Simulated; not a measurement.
The relaxed structure here is a generated cell of GaSb: the first start was made by placing the elements on the sites of a structure type, and the end was not matched to a known phase here, so it may be hypothetical. Known forms of GaSb include space group No. 216.

The end point of a relaxation of GaSb. Space group P4₂/mmc (No. 131). All values below come from r2SCAN (plane waves to 500 eV, PAW, scalar-relativistic).

```cif
data_Ga2Sb2
_chemical_formula_sum 'Ga2 Sb2'
_space_group_name_H-M_alt 'P42/mmc'
_space_group_IT_number 131
_space_group_name_Hall '-P 4c 2'
_cell_length_a 4.00122
_cell_length_b 4.00122
_cell_length_c 7.45218
_cell_angle_alpha 90.000
_cell_angle_beta 90.000
_cell_angle_gamma 90.000
loop_
_atom_site_label
_atom_site_type_symbol
_atom_site_symmetry_multiplicity
_atom_site_Wyckoff_symbol
_atom_site_fract_x
_atom_site_fract_y
_atom_site_fract_z
_atom_site_occupancy
Ga1 Ga 2 c 0.00000 0.50000 0.00000 1
Sb1 Sb 2 e 0.00000 0.00000 0.25000 1
```

- Volume per atom: 29.83 Å³
- Band gap: zero (metallic)
- Density of states at the Fermi level: about 0.51 states/eV/atom (0.05 eV Fermi–Dirac broadening, 12×12×7 k-mesh)
- Shortest distances: Ga–Sb 2.73 Å
- k-mesh: 12×12×7

Band energies at high-symmetry points (eV from the Fermi level; labels of this space group; no spin-orbit coupling), from −5 eV up to 3.2 eV:

| point | energies |
|---|---|
| Γ | -1.65 -1.65 -1.22 -1.20 0.73 0.73 1.78 2.69 2.69 |
| X | -3.80 -2.04 -0.94 0.19 0.97 1.27 |
| M | -4.60 -3.22 -3.22 -0.81 0.23 0.23 0.84 1.64 |
| Z | -1.23 -1.23 -0.40 -0.40 1.42 1.42 |
| R | -4.54 -4.09 -3.27 -0.76 0.32 0.74 0.79 2.46 |
| A | -3.55 -3.55 -2.06 -2.06 -0.21 -0.21 1.64 1.64 |

No spin polarisation in the result.

The run could not lose the symmetry of its start, so the end can be a saddle point.

All atoms sit on sites fixed by symmetry, so only the cell could relax.
